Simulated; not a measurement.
An input:

Input:
```yaml
crystal:
  lattice:
    - [7.5146557303, 0.0, 0.0]
    - [0.0, 6.3497076299, 0.0]
    - [0.0, 0.0, 6.1308135154]
  atoms:
    - { symbol: Mg, position: [0.5, 0.6561888226, 0.996644113] }
    - { symbol: Mg, position: [0.0, 0.3438111774, 0.496644113] }
    - { symbol: Si, position: [0.5, 0.3209388365, 0.4989247671] }
    - { symbol: Si, position: [0.0, 0.6790611635, 0.9989247671] }
    - { symbol: Cu, position: [0.7522673403, 0.1777170525, 0.0070548253] }
    - { symbol: Cu, position: [0.7477326597, 0.8222829475, 0.5070548253] }
    - { symbol: Cu, position: [0.2477326597, 0.1777170525, 0.0070548253] }
    - { symbol: Cu, position: [0.2522673403, 0.8222829475, 0.5070548253] }
    - { symbol: S, position: [0.728995618, 0.158783955, 0.3741870575] }
    - { symbol: S, position: [0.771004382, 0.841216045, 0.8741870575] }
    - { symbol: S, position: [0.271004382, 0.158783955, 0.3741870575] }
    - { symbol: S, position: [0.228995618, 0.841216045, 0.8741870575] }
    - { symbol: S, position: [0.5, 0.3008977497, 0.8487079271] }
    - { symbol: S, position: [0.0, 0.6991022503, 0.3487079271] }
    - { symbol: S, position: [0.5, 0.6445341593, 0.3981494272] }
    - { symbol: S, position: [0.0, 0.3554658407, 0.8981494272] }
kpoints:
  mp_grid: { grid: [4, 5, 5] }
basis: { xc_grid: 2 }
hamiltonian:
  xc: pbesol
  pseudopotentials: { kind: paw }
scf:
  occupations: { method: gaussian, width: 0.01 }
relax:
  f_tol: 0.002
  max_steps: 60
  cell: { stress_tol: 0.015 }
output: { eigenvalues: true }
```

Q: How many symmetry operations and irreducible k-points will the run report?

A: 4 operations, 27 of 100 k-points.

Q: With a cutoff of 420 eV, how many plane waves at Γ?

A: 5749.

It took around 10 core-minutes (rough) on shared server cores.

Space group Pmn2_1. The first step of the workflow began from a Materials Project structure, measured or hypothetical; the Crystallography Open Database files this formula in space group No. 31, but the cells were not matched. Whether it is the stable phase at ambient conditions was not checked. Symmetry was held in the PBEsol relaxation; its stability against distortions is not shown here. No spin polarisation was allowed.

Potentials: the later of the program's two PAW sets.

The program is a plane-wave DFT code.
